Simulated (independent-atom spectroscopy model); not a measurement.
## X-ray reflectivity of Fe / ZrN / HfN / Ga₂O₃ / Si

Calculated: specular X-ray reflectivity by Parratt recursion with Névot-Croce roughness and Henke factors; no beam divergence or background; θ is the grazing angle of incidence, not 2θ. Photon energy 8047.8 eV; layers from the top.

| layer | density (g/cm³) | thickness (nm) | roughness of its top (nm) |
| --- | --- | --- | --- |
| Fe | 7.62 | 4.03 | 0.89 |
| ZrN | 6.28 | 2.41 | 0.38 |
| HfN | 13.24 | 12.7 | 0.79 |
| Ga₂O₃ | 5.22 | 16.9 | 0.97 |
| Si | 2.33 | substrate | 0.34 |

(θ (°), log₁₀ R): (0.080, -0.02), (0.110, -0.03), (0.140, -0.04), (0.170, -0.05), (0.200, -0.07), (0.230, -0.08), (0.260, -0.10), (0.290, -0.12), (0.320, -0.14), (0.350, -0.18), (0.380, -0.23), (0.410, -0.32), (0.440, -0.52), (0.470, -1.02), (0.500, -1.56), (0.530, -1.41), (0.560, -1.46), (0.590, -2.06), (0.620, -2.25), (0.650, -1.63), (0.680, -1.56), (0.710, -1.69), (0.740, -1.78), (0.770, -1.90), (0.800, -2.30), (0.830, -2.90), (0.860, -2.50), (0.890, -2.33), (0.920, -2.51), (0.950, -2.87), (0.980, -3.04), (1.010, -3.15), (1.040, -3.54), (1.070, -3.93), (1.100, -3.82), (1.130, -4.03), (1.160, -4.55), (1.190, -4.24), (1.220, -4.32), (1.250, -4.75), (1.280, -3.91), (1.310, -3.57), (1.340, -3.63), (1.370, -4.14), (1.400, -5.19), (1.430, -4.26), (1.460, -4.17), (1.490, -4.72), (1.520, -5.10), (1.550, -4.32), (1.580, -4.23), (1.610, -4.61), (1.640, -5.83), (1.670, -5.05), (1.700, -4.85), (1.730, -5.36), (1.760, -5.85), (1.790, -4.97), (1.820, -4.86), (1.850, -5.23)

The reflectivity stays below one half from 0.41° on. Away from its ends the grid shows 10 minima deeper than 0.02 in log₁₀ R, and log₁₀ R is -5.2 at 1.85°.
